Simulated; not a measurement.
According to the unnamed program at the r²SCAN level (PAW), Si in the orthorhombic phase (Cmcm; Si on 8f, Si on 8f, Si on 8f) relaxes to a = 3.831 Å, b = 10.718 Å, c = 12.684 Å. Si on 8f has 4 nearest neighbours from 2.35 Å (tetrahedral).

The Kohn–Sham gap is 0.69 eV (indirect). HSE06 on the same cell gives 1.04 eV. The electron mass is 0.13, 0.36, 3.3 mₑ (principal values). The hole mass is 0.14, 0.41, 1.9 mₑ (principal values).

The bulk modulus is 83.4 GPa. The elastic constants imply a Debye temperature near 584 K. The phonon dispersion is stable (no imaginary branch). The highest mode at Γ lies at 536 cm^-1.

The first step of the workflow began from a Materials Project structure, measured or hypothetical; the Crystallography Open Database copy checked does not list it. It is not the phase usual at ambient conditions (space group No. 227). Symmetry was held in the r²SCAN relaxation.

Potentials: the later of the program's two PAW sets.
